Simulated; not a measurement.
A relaxed structure of Na$_{2}$S is spoiled in several ways and relaxed again each time (noise and exchanges are one random draw each; pressure is positive under compression). These are PBE (plane waves to 420 eV, PAW, scalar-relativistic) values and carry that method's errors.

```cif
data_Na8S4
_chemical_formula_sum 'Na8 S4'
_space_group_name_H-M_alt 'Fm-3m'
_space_group_IT_number 225
_space_group_name_Hall '-F 4 2 3'
_cell_length_a 6.56725
_cell_length_b 6.56725
_cell_length_c 6.56725
_cell_angle_alpha 90.000
_cell_angle_beta 90.000
_cell_angle_gamma 90.000
loop_
_atom_site_label
_atom_site_type_symbol
_atom_site_symmetry_multiplicity
_atom_site_Wyckoff_symbol
_atom_site_fract_x
_atom_site_fract_y
_atom_site_fract_z
_atom_site_occupancy
Na1 Na 8 c 0.25000 0.25000 0.25000 1
S1 S 4 a 0.00000 0.00000 0.00000 1
```
(The calculation used a cell of 3 atoms; values per cell refer to that cell.)

| change | first pressure (GPa) | largest first force (eV/Å) | released (eV/atom) | moves | outcome | final group | E − E(parent) (eV/atom) |
|---|---|---|---|---|---|---|---|
| with every coordinate shifted by Gaussian noise of σ = 0.45 Å | – | – | 0.92 | 6 | returns to the parent | Fm-3m | 0.000 |
| deformed by the Cartesian strain tensor (xx, yy, zz, yz, xz, xy) = (-0.027, 0.098, -0.034, -0.009, -0.086, 0.022) | ___ | 0.19 | ___ | 6 | ___ | ___ | ___ |
| with one Na and one S atom exchanged in a cell of 6 atoms | 3.9 | 1.48 | 1.06 | 16 | trapped higher | R3m | +0.146 |

Problem. What belongs in the gaps?

Solution. 
- deformed by the Cartesian strain tensor (xx, yy, zz, yz, xz, xy) = (-0.027, 0.098, -0.034, -0.009, -0.086, 0.022), first pressure (GPa): 0.0
- deformed by the Cartesian strain tensor (xx, yy, zz, yz, xz, xy) = (-0.027, 0.098, -0.034, -0.009, -0.086, 0.022), released (eV/atom): 0.078
- deformed by the Cartesian strain tensor (xx, yy, zz, yz, xz, xy) = (-0.027, 0.098, -0.034, -0.009, -0.086, 0.022), outcome: returns to the parent
- deformed by the Cartesian strain tensor (xx, yy, zz, yz, xz, xy) = (-0.027, 0.098, -0.034, -0.009, -0.086, 0.022), final group: Fm-3m
- deformed by the Cartesian strain tensor (xx, yy, zz, yz, xz, xy) = (-0.027, 0.098, -0.034, -0.009, -0.086, 0.022), E − E(parent) (eV/atom): 0.000

First-step values come from each run's starting, coarser k-mesh (6×6×6, 6×7×6, 3×6×6). The runs use different k-meshes, so differences are rounded accordingly. No spin polarisation in the result.
